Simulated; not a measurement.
Starting cell, NaNbO3 (cubic perovskite):

```yaml
crystal:
  lattice:
    - [3.94835, 0.00000, 0.00000]
    - [0.00000, 3.94835, 0.00000]
    - [0.00000, 0.00000, 3.94835]
  atoms:
    - { symbol: Na, position: [0.00000, 0.00000, 0.00000] }
    - { symbol: Nb, position: [0.50000, 0.50000, 0.50000] }
    - { symbol: O, position: [0.50000, 0.50000, 0.00000] }
    - { symbol: O, position: [0.00000, 0.50000, 0.50000] }
    - { symbol: O, position: [0.50000, 0.00000, 0.50000] }
```

In each cell atom 5 (O, nearest neighbour Nb at 1.974 Å; its periodic images, 3.9 Å or more away, move with it) moves by s·(0.707, 0.707, 0.000) (along Cartesian [110]), the rest being held.

The numbers are results of r2SCAN (plane waves to 500 eV, PAW, scalar-relativistic), not measurements. k mesh 7×7×7 (Γ-centred), Fermi-Dirac smearing 0.05 eV. The energy includes the smearing's −TS. Left out: 2 of 11 points, with atoms too close for the PAW data. NaNbO3 is run without spin polarisation. NaNbO3 was relaxed with its symmetry unable to fall. This is a high-temperature form of NaNbO3. The zero of ΔE is the undisplaced structure.

| s (Å) | ΔE (meV/cell) |
|---|---|
| -0.312 | withheld |
| -0.234 | 221 |
| -0.156 | 93 |
| -0.078 | 22 |
| 0.000 | 0 |
| 0.078 | 22 |
| 0.156 | 93 |
| 0.234 | 221 |
| 0.312 | withheld |

Fit an even polynomial form (powers 2, 4) to the given rows and predict ΔE at s = 0.312.

Least squares on the 7 given rows: ΔE = (3638)·s² + (7287)·s⁴, in meV/cell with s in Å; root-mean-square residual 0.2 meV/cell. At 0.312 the fit gives 423 meV/cell; the calculation gives 422 meV/cell, so the extrapolation is off by 1 (+0.2 %). The quadratic term alone would give 354 meV/cell.

(A displaced cell: forces are minus the slopes of the energy, force constants its curvatures, and phonons follow from these.)
